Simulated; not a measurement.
A run. Input:

Input:
```yaml
crystal:
  lattice:
    - [8.9772664458, 0.0, 0.0]
    - [0.0, 4.038932339, 0.0]
    - [0.0, 0.0, 11.8864966483]
  atoms:
    - { symbol: Co, position: [0.0866702739, 0.25, 0.4789650507] }
    - { symbol: Co, position: [0.9133297261, 0.75, 0.5210349493] }
    - { symbol: Co, position: [0.4133297261, 0.75, 0.9789650507] }
    - { symbol: Co, position: [0.5866702739, 0.25, 0.0210349493] }
    - { symbol: Bi, position: [0.4118760231, 0.25, 0.8296404886] }
    - { symbol: Bi, position: [0.5881239769, 0.75, 0.1703595114] }
    - { symbol: Bi, position: [0.0881239769, 0.75, 0.3296404886] }
    - { symbol: Bi, position: [0.9118760231, 0.25, 0.6703595114] }
    - { symbol: Bi, position: [0.3008488905, 0.25, 0.1003415005] }
    - { symbol: Bi, position: [0.6991511095, 0.75, 0.8996584995] }
    - { symbol: Bi, position: [0.1991511095, 0.75, 0.6003415005] }
    - { symbol: Bi, position: [0.8008488905, 0.25, 0.3996584995] }
    - { symbol: Bi, position: [0.3674699391, 0.25, 0.4084014383] }
    - { symbol: Bi, position: [0.6325300609, 0.75, 0.5915985617] }
    - { symbol: Bi, position: [0.1325300609, 0.75, 0.9084014383] }
    - { symbol: Bi, position: [0.8674699391, 0.25, 0.0915985617] }
kpoints:
  mp_grid: { grid: [5, 10, 4] }
hamiltonian:
  xc: r2scan
  pseudopotentials: { kind: paw }
scf:
  occupations: { method: gaussian, width: 0.1 }
relax:
  f_tol: 0.002
  max_steps: 60
  cell: { stress_tol: 0.008 }
output: { eigenvalues: true }
```

Output (shortened):

```
Pseudopotential: Co, paw, valence charge 17
Pseudopotential: Bi, paw, valence charge 15
Functional definition: r2SCAN
Crystal: 16 atoms, lattice volume = 430.987 Å³
Basis set: ecut = 500 eV, 10901 PW (Γ), exchange–correlation on 288×120×360 points (64 copies of the dense FFT grid, shifted against one another)
Bands: 149, of which v1, the nominal top of the filled ones, is band 124 counted from 1 (123 counted from 0)
Symmetry: 8 space group operations
Space group: Pnma (ITA 62), of the structure as read, at distance tolerance 7.6e-5 Å
k-points: 54 of 200
SCF 1 converged in 12 iterations: F = -169456.454205 eV  dr2 = 6.45e-8
relax step   1: F+E_penalty+E_count = -169456.45420471 eV  Δ(F+E_penalty+E_count) = +0.000e0 eV  max|allowed force component| = 1.833e-2 eV/Å  Δτ_max = 0.0000 Å  P = -0.003 GPa  Ω = 430.987 Å³  (12 SCF iters, dr2 threshold 1.00e-7 eV, accepted)
Crystal: 16 atoms, lattice volume = 429.242 Å³
Basis set: ecut = 500 eV, 10873 PW (Γ), exchange–correlation on 288×120×360 points (64 copies of the dense FFT grid, shifted against one another)
SCF 2 converged in 12 iterations: F = -169456.454969 eV  dr2 = 1.49e-9
relax step   2: F+E_penalty+E_count = -169456.45496859 eV  Δ(F+E_penalty+E_count) = -7.639e-4 eV  max|allowed force component| = 2.066e-2 eV/Å  Δτ_max = 0.0184 Å  P = +0.062 GPa  Ω = 429.242 Å³  energy of the carried Pulay correction = +4.470e-4 eV  (12 SCF …
Crystal: 16 atoms, lattice volume = 430.207 Å³
Basis set: ecut = 500 eV, 10881 PW (Γ), exchange–correlation on 288×120×360 points (64 copies of the dense FFT grid, shifted against one another)
SCF 3 converged in 9 iterations: F = -169456.455230 eV  dr2 = 1.26e-8
relax step   3: F+E_penalty+E_count = -169456.45523033 eV  Δ(F+E_penalty+E_count) = -2.617e-4 eV  max|allowed force component| = 7.038e-3 eV/Å  Δτ_max = 0.0040 Å  P = -0.004 GPa  Ω = 430.207 Å³  energy of the carried Pulay correction = +1.995e-4 eV  (9 SCF …
Crystal: 16 atoms, lattice volume = 430.033 Å³
SCF 4 converged in 11 iterations: F = -169456.455391 eV  dr2 = 4.22e-10
relax step   4: F+E_penalty+E_count = -169456.45539079 eV  Δ(F+E_penalty+E_count) = -1.605e-4 eV  max|allowed force component| = 5.847e-3 eV/Å  Δτ_max = 0.0025 Å  P = -0.001 GPa  Ω = 430.033 Å³  energy of the carried Pulay correction = +2.441e-4 eV  (11 SCF …
Crystal: 16 atoms, lattice volume = 429.720 Å³
Basis set: ecut = 500 eV, 10877 PW (Γ), exchange–correlation on 288×120×360 points (64 copies of the dense FFT grid, shifted against one another)
SCF 5 converged in 11 iterations: F = -169456.455614 eV  dr2 = 1.63e-9
relax step   5: F+E_penalty+E_count = -169456.45561412 eV  Δ(F+E_penalty+E_count) = -2.233e-4 eV  max|allowed force component| = 9.013e-3 eV/Å  Δτ_max = 0.0087 Å  P = -0.010 GPa  Ω = 429.720 Å³  energy of the carried Pulay correction = +3.244e-4 eV  (11 SCF …
Crystal: 16 atoms, lattice volume = 429.503 Å³
SCF 6 converged in 10 iterations: F = -169456.455725 eV  dr2 = 3.14e-9
relax step   6: F+E_penalty+E_count = -169456.45572518 eV  Δ(F+E_penalty+E_count) = -1.111e-4 eV  max|allowed force component| = 4.581e-3 eV/Å  Δτ_max = 0.0028 Å  P = +0.002 GPa  Ω = 429.503 Å³  energy of the carried Pulay correction = +3.800e-4 eV  (10 SCF …
Crystal: 16 atoms, lattice volume = 429.520 Å³
SCF 7 converged in 10 iterations: F = -169456.455737 eV  dr2 = 5.63e-10
relax step   7: F+E_penalty+E_count = -169456.45573663 eV  Δ(F+E_penalty+E_count) = -1.145e-5 eV  max|allowed force component| = 8.867e-4 eV/Å  Δτ_max = 0.0016 Å  P = +0.000 GPa  Ω = 429.520 Å³  energy of the carried Pulay correction = +3.755e-4 eV  (10 SCF …
Crystal: 16 atoms, lattice volume = 429.520 Å³
SCF 8 converged in 9 iterations: F = -169456.455344 eV  dr2 = 2.52e-13
relax step   8: F+E_penalty+E_count = -169456.45534416 eV  Δ(F+E_penalty+E_count) = +3.925e-4 eV  max|allowed force component| = 8.737e-4 eV/Å  Δτ_max = 0.0000 Å  P = -0.001 GPa  Ω = 429.520 Å³  stress off target by 1.96e-3 GPa  SCF on the basis re-selected …
SCF converged after 9 iterations
Free energy (F): -169456.455344 eV
Harris-Foulkes:  -169456.455344 eV  (|F-HF|=5.82e-11)
Internal energy: -169456.409902 eV  (E = F + TS)
E sigma→0 (E₀):  -169456.432623 eV
Entropy (-TS):   -0.045442 eV (-2.840 meV/atom)
Fermi energy:    11.794291 eV
--- Per-component energies (eV) ---
  E_band       = -2566.852383
  E_kinetic    = 5448.317066
  E_local      = -40234.403462  (includes V_loc(G=0)·N_el)
  E_nonlocal   = 8588.704884
  E_hartree    = 15929.446193
  E_xc         = -2316.563778
  E_vxc        = -2793.183566  (∫ρ·V_xc dr)
  E_paw        = -134385.209304  (= ΣΔE_a)
  E_vpaw       = -5624.409549  (= ΣTr[D̂ρ^β])
  E_aug_tail   = -0.003125  (compensation charges beyond the density's cutoff)
  E_vtau       = 189.232978  (kinetic-family band-sum trace: ∫τ·v_τ [+ j·A + Jᵃ·Aᵃ] dr)
  E_ewald      = -22496.024118
  E_core_change = 9.325741  (= ΣΔE_core)
  E_smearing   = -0.045442  (= −TS)
  E_closure    =  0.000000  (closes the sum)
  Σ components = -169456.455344   (vs F -169456.455344, Δ=0.00e0)
--- Forces (eV/Å), atoms counted from 1 ---
  atom   1  Co    -0.00039171     0.00000000    -0.00087374
  atom   2  Co     0.00039171     0.00000000     0.00087374
  atom   3  Co     0.00039171     0.00000000    -0.00087374
  atom   4  Co    -0.00039171     0.00000000     0.00087374
  atom   5  Bi    -0.00061891     0.00000000    -0.00029898
  atom   6  Bi     0.00061891     0.00000000     0.00029898
  atom   7  Bi     0.00061891     0.00000000    -0.00029898
  atom   8  Bi    -0.00061891     0.00000000     0.00029898
  atom   9  Bi     0.00028082     0.00000000     0.00046119
  atom  10  Bi    -0.00028082     0.00000000    -0.00046119
  atom  11  Bi    -0.00028082     0.00000000     0.00046119
  atom  12  Bi     0.00028082     0.00000000    -0.00046119
  atom  13  Bi     0.00001807     0.00000000    -0.00012778
  atom  14  Bi    -0.00001807     0.00000000     0.00012778
  atom  15  Bi    -0.00001807     0.00000000    -0.00012778
  atom  16  Bi     0.00001807     0.00000000     0.00012778
  max |Σ_I F_I| component: 6.94e-18 eV/Å
--- Stress (GPa, compression-positive) ---
       -0.001303       0.000000       0.000000
        0.000000      -0.001960       0.000000
        0.000000       0.000000       0.001539
  P = ⅓ Tr σ = -0.0006 GPa (-0.006 kbar)
--- Band table (eV; the first three rows and the last of 54) ---
  k-point 0: bands = ["-86.1171", "-86.1171", "-86.1067", "-86.1067", "-48.0693", "-48.0693", "-48.0520", "-48.0520", "-48.0134", "-48.0134", "-48.0053", "-48.0053", "-47.9142", "-47.9142", "-47.9027", "-47.9027", "-11.9612", "-11.9609", "-11.9504", …
  k-point 1: bands = ["-86.1171", "-86.1171", "-86.1067", "-86.1067", "-48.0693", "-48.0693", "-48.0520", "-48.0520", "-48.0134", "-48.0134", "-48.0053", "-48.0053", "-47.9142", "-47.9142", "-47.9027", "-47.9027", "-11.9617", "-11.9617", "-11.9478", …
  k-point 2: bands = ["-86.1171", "-86.1171", "-86.1067", "-86.1067", "-48.0693", "-48.0693", "-48.0520", "-48.0520", "-48.0134", "-48.0134", "-48.0053", "-48.0053", "-47.9142", "-47.9142", "-47.9027", "-47.9027", "-11.9622", "-11.9622", "-11.9427", …
  k-point 53: bands = ["-86.1119", "-86.1119", "-86.1119", "-86.1119", "-48.0660", "-48.0660", "-48.0660", "-48.0660", "-48.0043", "-48.0043", "-48.0043", "-48.0043", "-47.9084", "-47.9084", "-47.9084", "-47.9084", "-11.9389", "-11.9389", "-11.9373", …
--- Relaxed structure (7 steps of the walk, 7 accepted, 1 SCFs on fresh bases) ---
  F+E_penalty+E_count = -169456.45534416 eV   max|allowed force component| = 8.737e-4 eV/Å   (the final SCF, on the basis selected at the relaxed cell)
  cell:  # Å, volume = 429.5205 Å³
    - [8.95457591266309, 0.0, 0.0]
    - [0.0, 4.0433631357000275, 0.0]
    - [0.0, 0.0, 11.863042717761218]
  atoms:
    - { symbol: Co, position: [0.08772394957034094, 0.25000000000000006, 0.479206638276252] }
    - { symbol: Co, position: [0.9122760504296591, 0.7500000000000002, 0.5207933617237481] }
    - { symbol: Co, position: [0.41227605042965915, 0.7500000000000002, 0.979206638276252] }
    - { symbol: Co, position: [0.5877239495703411, 0.25000000000000006, 0.020793361723748082] }
    - { symbol: Bi, position: [0.4107272752000113, 0.25000000000000006, 0.829842117804696] }
    - { symbol: Bi, position: [0.5892727247999887, 0.7500000000000002, 0.17015788219530398] }
    - { symbol: Bi, position: [0.08927272479998868, 0.7500000000000002, 0.3298421178046961] }
    - { symbol: Bi, position: [0.9107272752000114, 0.25000000000000006, 0.670157882195304] }
    - { symbol: Bi, position: [0.3016582056453318, 0.25000000000000006, 0.10119827888686639] }
    - { symbol: Bi, position: [0.6983417943546683, 0.7500000000000002, 0.8988017211131337] }
    - { symbol: Bi, position: [0.19834179435466825, 0.7500000000000002, 0.6011982788868665] }
    - { symbol: Bi, position: [0.8016582056453315, 0.25000000000000006, 0.3988017211131336] }
    - { symbol: Bi, position: [0.37016518945966065, 0.25000000000000006, 0.40943229565593176] }
    - { symbol: Bi, position: [0.6298348105403392, 0.7500000000000002, 0.5905677043440684] }
    - { symbol: Bi, position: [0.1298348105403393, 0.7500000000000002, 0.9094322956559315] }
    - { symbol: Bi, position: [0.8701651894596607, 0.25000000000000006, 0.0905677043440683] }
```

Cost: around 40 core-minutes (rough) on shared cores.

The first step of the workflow began from a Materials Project structure, measured or hypothetical; the Crystallography Open Database copy checked does not list it. Whether it is the stable phase at ambient conditions was not checked. Symmetry was held in the r²SCAN relaxation; whether a distortion lowers the energy is not shown. No spin polarisation was allowed. Its formation energy is positive at this level, so the cell may be metastable or incomplete. Scalar-relativistic: spin–orbit coupling is off unless named, which matters more the heavier the elements.

Potentials: the later of the program's two PAW sets.

The program is a plane-wave DFT code.
